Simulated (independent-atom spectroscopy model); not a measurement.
K₂NaGaF₆: neutron scattering length density

Material: K₂NaGaF₆, density 3.188 g/cm³ (from a DFT-relaxed cell). Calculated from tabulated bound coherent scattering lengths (real part) and cross sections, with absorption scaled as 1/v; nuclear scattering only.

Wavelength 1 Å.

```
Scattering length density                                : 3.52 × 10⁻⁶ Å⁻²
Critical q                                               : 0.0133 Å⁻¹
Absorption coefficient                                   : 0.0282 cm⁻¹
Incoherent coefficient                                   : 0.0157 cm⁻¹
N × coherent cross section (no crystal structure)        : 0.241 cm⁻¹
1/e length, absorption and incoherent                    : 228 mm
X-ray scattering length density at Cu Kα (rₑNΣf₁, Henke) : 25.5 × 10⁻⁶ Å⁻²
```
